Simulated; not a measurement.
Al2O (anti-fluorite, Fm-3m) at seven volumes, plane-wave PAW PBEsol, scaled uniformly. One row is withheld.

```
V (Å³/atom)  P (GPa)
-----------  -------
13.411             ?
13.854          5.17
14.296          2.36
14.738         -0.01
15.180         -1.88
15.622         -3.29
16.064         -4.43
```

Fit the shown pressures and predict the withheld one.

Third-order Birch–Murnaghan: P = (3/2)B₀(x^(7/2) − x^(5/2))[1 + (3/4)(B′ − 4)(x − 1)] with x = (V₀/V)^(2/3). Least squares on the six rows gives V₀ = 14.738 Å³/atom, B₀ = 68.63 GPa, B′ = 6.58. At V = 13.411, x = 1.0649 and P = 8.80 GPa. The run itself gave 8.35 GPa.

The start of the workflow was typed in or built on a structure type; the Crystallography Open Database files this formula in space group No. 225, but the cells were not matched. Its standing as an ambient phase is unchecked. Symmetry was held in the PBEsol relaxation. At this level the phase is dynamically unstable (imaginary phonons).

Potentials: the earlier of the program's two PAW sets. The files were generated under PBE; for other functionals the program regenerates the frozen cores, and for LDA and PBEsol the local potential too.
